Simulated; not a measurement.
BeSnN2 in space group R-3m (No. 166; Sn on 3b, Be on 3a, N on 6c) at seven volumes, the unnamed program at the r²SCAN level (PAW), shape and atoms relaxed at each. One row is withheld.

```
V (Å³/atom)  P (GPa)  gap on the k-mesh (eV)
-----------  -------  ----------------------
11.199         18.41                    2.49
11.568         11.28                    2.26
11.937          5.19                    2.03
12.306          0.00                    1.81
12.676         -4.42                    1.60
13.045         -8.17                    1.40
13.414             ?                       ?
```

Question: Fit the shown pressures and predict the withheld one.

Answer: Third-order Birch–Murnaghan: P = (3/2)B₀(x^(7/2) − x^(5/2))[1 + (3/4)(B′ − 4)(x − 1)] with x = (V₀/V)^(2/3). Least squares on the six rows gives V₀ = 12.307 Å³/atom, B₀ = 159.2 GPa, B′ = 4.32. At V = 13.414, x = 0.9442 and P = -11.39 GPa. The run itself gave -11.36 GPa.

Question: Do the same for the gap.

Answer: A parabola in y = ln(V/V₀) gives E_g = 1.81 + (-7.1)y + (1)y² eV; at y = 0.0861 that is 1.20 eV. The run gave 1.21 eV.

The start of the workflow was typed in or built on a structure type; neither database checked (COD, Materials Project) lists it. Whether it is the stable phase at ambient conditions was not checked. Symmetry was held in the r²SCAN relaxation; whether a distortion lowers the energy is not shown. Spin–orbit coupling is left out wherever it is not named.

Potentials: the later of the program's two PAW sets.
